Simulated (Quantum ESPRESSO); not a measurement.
pw.x input (Quantum ESPRESSO 7.5; PBE, PseudoDojo stringent norm-conserving files, scalar-relativistic):

```
&CONTROL
  calculation = 'scf'
  pseudo_dir = './pseudo'
  outdir = './out'
  tprnfor = .true.
  tstress = .true.
/
&SYSTEM
  ibrav = 0
  nat = 2
  ntyp = 2
  ecutwfc = 114.0
  ecutrho = 456.0
  occupations = 'smearing'
  smearing = 'fd'
  degauss = 0.002
  nbnd = 26
/
&ELECTRONS
  conv_thr = 2e-10
/
ATOMIC_SPECIES
Ga 69.7230 Ga.upf
Bi 208.9804 Bi.upf
CELL_PARAMETERS angstrom
  0.000000000000   3.169159888000   3.169159888000
  3.169159888000   0.000000000000   3.169159888000
  3.169159888000   3.169159888000   0.000000000000
ATOMIC_POSITIONS crystal
Ga   0.750000000000   0.750000000000   0.750000000000
Bi   0.000000000000   0.000000000000   0.000000000000
K_POINTS automatic
8 8 8 0 0 0
```

End of the output:

```
     total energy              =    -961.19580909 Ry
     estimated scf accuracy    <       0.00000111 Ry
     total energy              =    -961.19580927 Ry
     estimated scf accuracy    <       0.00000003 Ry
     total energy              =    -961.19580929 Ry
     estimated scf accuracy    <          5.6E-09 Ry
[...]
     the Fermi energy is     9.2723 ev
!    total energy              =    -961.19580929 Ry
     estimated scf accuracy    <          1.5E-10 Ry
     smearing contrib. (-TS)   =      -0.00015217 Ry
     internal energy E=F+TS    =    -961.19565712 Ry
     The total energy is F=E-TS. E is the sum of the following terms:
     one-electron contribution =    -785.89062910 Ry
     hartree contribution      =     383.86303732 Ry
     xc contribution           =    -123.19192742 Ry
     ewald contribution        =    -435.97613791 Ry
     convergence has been achieved in   8 iterations
     Forces acting on atoms (cartesian axes, Ry/au):
     atom    1 type  1   force =     0.00000000    0.00000000    0.00000000
     atom    2 type  2   force =    -0.00000000    0.00000000   -0.00000000
     Total force =     0.000000     Total SCF correction =     0.000000
     Computing stress (Cartesian axis) and pressure
          total   stress  (Ry/bohr**3)                   (kbar)     P=       21.82
   0.00014833   0.00000000   0.00000000           21.82        0.00        0.00
   0.00000000   0.00014833   0.00000000            0.00       21.82        0.00
   0.00000000   0.00000000   0.00014833            0.00        0.00       21.82
```

Spin-orbit coupling is not included.

Geometry relaxed with PBEsol.
